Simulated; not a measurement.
GeSe:
```cif
data_Ge4Se4
_chemical_formula_sum 'Ge4 Se4'
_space_group_name_H-M_alt 'Pnma'
_space_group_IT_number 62
_space_group_name_Hall '-P 2ac 2n'
_cell_length_a 11.01630
_cell_length_b 3.79190
_cell_length_c 4.58800
_cell_angle_alpha 90.000
_cell_angle_beta 90.000
_cell_angle_gamma 90.000
loop_
_atom_site_label
_atom_site_type_symbol
_atom_site_symmetry_multiplicity
_atom_site_Wyckoff_symbol
_atom_site_fract_x
_atom_site_fract_y
_atom_site_fract_z
_atom_site_occupancy
Ge1 Ge 4 c 0.12537 0.25000 0.11771 1
Se1 Se 4 c 0.14881 0.75000 0.48764 1
```

Relaxed with r²SCAN+D4.

Problem. Tabulate the valence density and the electron localisation function along the shortest Ge–Se contact (2.56 Å), plane-wave PAW r²SCAN+D4.

Solution. 

```csv
distance from Ge (Å),density (e/Å³),ELF
0.26,26.64,0.01
0.38,11.31,0.04
0.51,4.14,0.13
0.64,1.66,0.25
0.77,0.86,0.34
0.90,0.56,0.38
1.02,0.46,0.45
1.15,0.43,0.58
1.28,0.45,0.70
1.41,0.52,0.76
1.53,0.65,0.79
1.66,0.82,0.80
1.79,1.23,0.79
1.92,2.42,0.72
2.05,5.51,0.57
2.17,12.61,0.37
2.30,24.96,0.20
```

The density is the valence pseudo-density with augmentation charge, so density and ELF within about 1 Å of a nucleus are not all-electron values.

The r²SCAN+D4 relaxation kept the symmetry of its start; of distortions, only those at the zone centre were tested.

Potentials: the later of the program's two PAW sets.
